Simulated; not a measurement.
According to DFT-LDA with PAW potentials, Ce in the nearly fcc (Cu type) structure (I4/mmm) relaxes to a = 3.197 Å, c = 4.511 Å. Ce has 12 nearest neighbours from 3.19 Å (cuboctahedral).

Electronic character: metallic (no gap).

The cell lies within 0.08 Å of space group Fm-3m (fcc (Cu type)), so the lower symmetry may be a remainder of the relaxation. The cell keeps a stress of up to 0.2 GPa. Symmetry was held in the LDA relaxation. No spin polarisation was allowed. The 4f shell is in the valence. No Hubbard U is applied. Axis ratios of metals converge slowly with the k-mesh, so a and c are less sure than the volume. Scalar-relativistic: spin–orbit coupling is off unless named, which matters more the heavier the elements.

Potentials: the later of the program's two PAW sets.
